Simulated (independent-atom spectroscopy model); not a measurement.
## Angle-resolved photoemission from 2.5 nm HfO₂ on InP

Calculated: angle-resolved photoelectron peak ratio of a uniform film on a substrate, with effective attenuation lengths from TPP-2M inelastic mean free paths (nominal band gaps) corrected for elastic scattering by the single-scattering albedo, Dirac-Hartree-Slater cross sections, magic-angle geometry in the dipole approximation. Angles are from the surface normal. Film HfO₂ (8.82 g/cm³) on InP (4.81 g/cm³), photon energy 1486.7 eV, peaks Hf 4d5/2 (film) and In 3d5/2 (substrate).

Attenuation lengths: 1.74 nm for the film peak in the film, 1.48 nm for the substrate peak in the film and 1.98 nm in the substrate.

The ratio is R = R∞·[1 − exp(−d/(L_f cos θ))]/exp(−d/(L_s cos θ)), with L_f and L_s the first two lengths and R∞ = 0.7528 the ratio of the bulk signals, which holds the third.

```
emission angle (°)  film/substrate ratio
                 0                  3.12
                10                  3.23
                20                  3.58
                30                  4.31
                40                  5.81
                45                  7.17
                50                  9.37
                55                  13.2
```
